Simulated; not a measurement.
MoSe2:
Space group P6₃/mmc (No. 194); a = b = 3.307 Å, c = 13.165 Å, α = β = 90.00°, γ = 120.00°

| atom | site | symmetry | x | y | z |
|---|---|---|---|---|---|
| Mo | 2c | -6m2 | 0.3333 | 0.6667 | 0.2500 |
| Se | 4f | 3m. | 0.6667 | 0.3333 | 0.1243 |

Relaxed at zero pressure with r²SCAN+D4 (plane waves, PAW).

### Question
The volume is lowered by 6 % and shape and atoms relax at that volume. What pressure results, and how do the axes share the change?

### Answer
3.1 GPa; a -1.0 %, b -1.0 %, c -4.1 %; the energy rises by 11 meV/atom.

### Question
The gap sampled on the k-mesh is 1.06 eV before. And after?

### Answer
0.85 eV.

### Question
Give the new structure.

### Answer

Space group P6₃/mmc (No. 194); a = 3.2749 Å, b = 3.2749 Å, c = 12.6215 Å, α = 90.00°, β = 90.00°, γ = 120.00°

| atom | site | symmetry | x | y | z |
|---|---|---|---|---|---|
| Mo | 2c | -6m2 | 0.3333 | 0.6667 | 0.2500 |
| Se | 4f | 3m. | 0.6667 | 0.3333 | 0.1187 |

The phase is kept; no other phase was compared at this pressure.

Space group P6_3/mmc. The cell was relaxed with r²SCAN+D4 under the symmetry of its start; of distortions, only those at the zone centre were tested. The run is not spin-polarised. Spin–orbit coupling is left out wherever it is not named.

Potentials: the earlier of the program's two PAW sets. The files were generated under PBE; for other functionals the program regenerates the frozen cores, and for LDA and PBEsol the local potential too.
